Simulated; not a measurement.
Sn (I4/mmm), relaxed with PBEsol (plane waves, PAW): a = b = 8.000 Å, c = 4.627 Å, α = β = γ = 90.00°.

```
Item                  Result
--------------------  ------
B₀ by P(V) fit (GPa)    37.8
```

The same phase is relaxed and computed with r²SCAN in the same code. What are the cell and these values now?

a = 8.025 Å, b = 8.025 Å, c = 4.657 Å, α = 90.00°, β = 90.00°, γ = 90.00°.

- B₀ by P(V) fit (GPa) = 39.0

This is a hypothetical structure, made by putting Sn on the sites of a known structure type (I4/mmm, Sn on 8h), and not tin's body-centred tetragonal high-pressure phase. All cells were relaxed under the symmetry of their starts (and spin orders); stability against distortions was not tested throughout. Spin–orbit coupling is left out wherever it is not named.

Potentials: the earlier of the program's two PAW sets. The files were generated under PBE; for other functionals the program regenerates the frozen cores, and for LDA and PBEsol the local potential too.

The program is a plane-wave DFT code.
